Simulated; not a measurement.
The following input was run with an electronic-structure code.

```yaml
crystal:
  lattice:
    - [0.0, 2.8859880159, 2.8859880159]
    - [2.8859880159, 0.0, 2.8859880159]
    - [2.8859880159, 2.8859880159, 0.0]
  atoms:
    - { symbol: Ir, position: [0.25, 0.25, 0.25] }
    - { symbol: Ir, position: [0.75, 0.75, 0.75] }
    - { symbol: Ir, position: [0.5, 0.5, 0.5] }
    - { symbol: Os, position: [0.0, 0.0, 0.0] }
basis:
  ecutwfc: 420
kpoints:
  mp_grid: { grid: [12, 12, 12] }
hamiltonian:
  xc: pbesol
scf:
  occupations: { method: gaussian, width: 0.1 }
output:
  forces: true
  stress: true
  eigenvalues: true
  populations: true
  write_density: true
  write_potential: true
  elf: true
  volumetric_format: npy
```

Launched with
```bash
dft run input.yaml --threads 1 --pin off --max-ram 1331MiB --backend cpu --events-out ev --progress --plain --runs-dir out
```

The calculation used DFT PBEsol, scalar-relativistic, plane waves, PAW.

Abridged output:

```
Pseudopotentials: kind: paw
Pseudopotential: Ir, paw, valence charge 17, recommended cutoff 420 eV (normal)
Pseudopotential: Os, paw, valence charge 16, recommended cutoff 420 eV (normal)
Functional definition: PBEsol
Crystal: 4 atoms, lattice volume = 48.074 Å³
Basis set: ecut = 420 eV, 941 PW (Γ), exchange–correlation on 60×60×60 points (8 copies of the dense FFT grid, shifted against one another)
Bands: 41, of which v1, the nominal top of the filled ones, is band 34 counted from 1 (33 counted from 0)
Symmetry: 48 space group operations
Space group: Fm-3m (ITA 225), of the structure as read, at distance tolerance 3.6e-5 Å
k-points: 72 of 1728
Initial density: superposition of atomic densities (neutral atoms: chi_scale 0, normalization atom), corrected by the library's trained network
Initial wavefunctions: pseudopotential atomic-orbital guess
Functional: x = pbesol(κ = 0.804, μ = 0.12345679), c = pbesol(β = 0.046)
SCF iter   1: F=—  HF=-46642.485254 eV  |F-HF|=—  |Δ(HF+E_count)|=         —  Δρ=1.16e-2  dr2=7.18e-2  ethr=1.77e-3  ⟨swp⟩=5.4  Hψ=10337  notcnv=0
SCF iter   2: F=—  HF=-46642.474875 eV  |F-HF|=—  |Δ(HF+E_count)|=   1.04e-2  Δρ=5.95e-3  dr2=1.88e-2  ethr=1.07e-4  ⟨swp⟩=1.0  Hψ=3529  notcnv=0
SCF iter   3: F=—  HF=-46642.471640 eV  |F-HF|=—  |Δ(HF+E_count)|=   3.23e-3  Δρ=7.67e-4  dr2=1.48e-4  ethr=2.80e-5  ⟨swp⟩=2.1  Hψ=3819  notcnv=0
SCF iter   4: F=—  HF=-46642.471624 eV  |F-HF|=—  |Δ(HF+E_count)|=   1.59e-5  Δρ=9.02e-5  dr2=5.69e-6  ethr=2.20e-7  ⟨swp⟩=1.8  Hψ=3772  notcnv=0
SCF iter   5: F=—  HF=-46642.471626 eV  |F-HF|=—  |Δ(HF+E_count)|=   1.66e-6  Δρ=2.18e-5  dr2=2.89e-7  ethr=8.49e-9  ⟨swp⟩=1.6  Hψ=3243  notcnv=0
SCF iter   6: F=-46642.471626 eV  HF=-46642.471626 eV  |F-HF|=3.09e-9  |Δ(HF+E_count)|=   2.93e-8  Δρ=3.49e-6  dr2=5.05e-9  ethr=1.49e-10  ⟨swp⟩=11.0  Hψ=17501  notcnv=0
SCF 1 converged in 6 iterations: F = -46642.471626 eV  dr2 = 5.05e-9
SCF converged after 6 iterations
Free energy (F): -46642.471626 eV
Harris-Foulkes:  -46642.471626 eV  (|F-HF|=3.09e-9)
Internal energy: -46642.425754 eV  (E = F + TS)
E sigma→0 (E₀):  -46642.448690 eV
Entropy (-TS):   -0.045872 eV (-11.468 meV/atom)
Fermi energy:    31.158463 eV
--- Per-component energies (eV) ---
  E_band       = 9.348577
  E_kinetic    = 2477.481061
  E_local      = -3288.924154  (includes V_loc(G=0)·N_el)
  E_nonlocal   = 237.175697
  E_hartree    = 1354.156966
  E_xc         = -1078.320874
  E_vxc        = -1200.747625  (∫ρ·V_xc dr)
  E_paw        = -36152.700527  (= ΣΔE_a)
  E_vpaw       = -923.949554  (= ΣTr[D̂ρ^β])
  E_aug_tail   = 0.000110  (compensation charges beyond the density's cutoff)
  E_ewald      = -10192.337819
  E_core_change = 1.043787  (= ΣΔE_core)
  E_smearing   = -0.045872  (= −TS)
--- Forces (eV/Å), atoms counted from 1 ---
  atom   1  Ir     0.00000000     0.00000000     0.00000000
  atom   2  Ir     0.00000000     0.00000000     0.00000000
  atom   3  Ir     0.00000000     0.00000000     0.00000000
  atom   4  Os     0.00000000     0.00000000     0.00000000
--- Stress (GPa, compression-positive) ---
      104.937182       0.000000       0.000000
        0.000000     104.937182       0.000000
        0.000000       0.000000     104.937182
  P = ⅓ Tr σ = 104.9372 GPa (1049.372 kbar)
--- Band table (eV; the first three rows and the last of 72) ---
  k-point 0: bands = ["-61.7839", "-61.6664", "-61.5898", "-55.6898", "-19.0134", "-19.0134", "-19.0134", "-18.8098", "-18.8098", "-18.8098", "-18.3293", "-18.3293", "-18.3293", "-15.2043", "-15.2043", "-15.2043", "18.4396", "21.6337", "21.6337", "25.0502", "25.0502", "25.0502", "25.1341", "25.1341", "25.1341", "26.4425", "26.4425", "26.4425", "30.3542", "30.3542", "31.1760", "31.1760", "31.8065", "31.8065", "33.5242", "33.5242", "33.5242", "37.5686", "38.0719", "39.7259", "39.7259"]
  k-point 1: bands = ["-61.7812", "-61.6669", "-61.5920", "-55.6900", "-19.0271", "-19.0240", "-19.0240", "-18.8039", "-18.8039", "-18.7933", "-18.3299", "-18.3250", "-18.3250", "-15.2072", "-15.2034", "-15.2034", "18.5911", "21.7352", "21.7352", "24.4110", "24.7901", "24.7901", "25.3900", "25.3900", "25.5612", "26.3873", "26.3873", "26.6075", "30.2975", "30.2975", "31.1500", "31.1500", "31.7562", "31.7562", "32.7658", "33.3819", "33.3819", "37.8032", "38.2697", "39.9169", "39.9169"]
  k-point 2: bands = ["-61.7732", "-61.6685", "-61.5983", "-55.6904", "-19.0595", "-19.0497", "-19.0497", "-18.7913", "-18.7913", "-18.7441", "-18.3423", "-18.3131", "-18.3131", "-15.2134", "-15.2008", "-15.2008", "19.0288", "22.0332", "22.0332", "23.7726", "24.5468", "24.5468", "25.6064", "25.6064", "25.6122", "26.2168", "26.2168", "27.1003", "30.1744", "30.1744", "31.0663", "31.0747", "31.0747", "31.6123", "31.6123", "33.0152", "33.0152", "38.3098", "38.8283", "40.4157", "40.4157"]
  k-point 71: bands = ["-61.6817", "-61.6817", "-61.6758", "-55.6926", "-19.2689", "-19.0921", "-19.0921", "-18.9168", "-18.5758", "-18.5752", "-18.3476", "-18.3476", "-18.2483", "-15.2103", "-15.2103", "-15.1652", "22.3276", "22.3622", "22.3622", "22.4200", "24.9662", "25.0713", "25.0713", "25.2229", "26.3445", "26.3445", "26.3665", "26.6556", "29.1313", "29.3151", "29.3151", "29.4385", "32.2080", "32.4707", "32.4707", "32.6451", "32.6451", "32.7259", "32.8860", "32.9367", "43.9603"]
--- Löwdin populations: 4 sites ---
  site symbol q [e]
     0     Ir     16.7996
     1     Ir     16.7996
     2     Ir     16.8357
     3     Os     15.8388
  spilling = 0.010840 (of n_electrons = 67.000000)
```

Self-consistency was reached.

Spin–orbit coupling is left out, which can shift energies with elements as heavy as these.

Time and hardware: the PBEsol single point behind this (4 atoms in its input) took 8.8 s of wall time on one thread (processor not recorded). The program was a development build.
